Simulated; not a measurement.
BeO:
```xyz
4
Lattice="2.6648 0.0000 0.0000 -1.3324 2.3078 0.0000 0.0000 0.0000 4.3295" Properties=species:S:1:pos:R:3 pbc="T T T"
Be     0.0000     1.5385     4.3294
Be     1.3324     0.7693     2.1646
O      0.0000     1.5385     1.6345
O      1.3324     0.7693     3.7992
```

Relaxed with LDA.

Problem. Decompose the optical modes at the zone centre into irreducible representations, and say which are infrared and Raman allowed.

Solution. Point group 6mm: Γ_opt = A1 + 2B1 + E1 + 2E2. Infrared: A1, E1. Raman: A1, E1, E2.

Problem. Assign frequencies (DFPT, LDA (plane waves, PAW); without the LO–TO term).

Solution. E2 330, A1 719, E2 721, B1 723, E1 759, B1 895 cm⁻¹.

Subscripts of B labels follow the axes of the standard setting.

Space group P6_3mc (wurtzite). Symmetry was held in the LDA relaxation; phonons on a q-mesh show no instability.

Potentials: the earlier of the program's two PAW sets. The files were generated under PBE; for other functionals the program regenerates the frozen cores, and for LDA and PBEsol the local potential too.
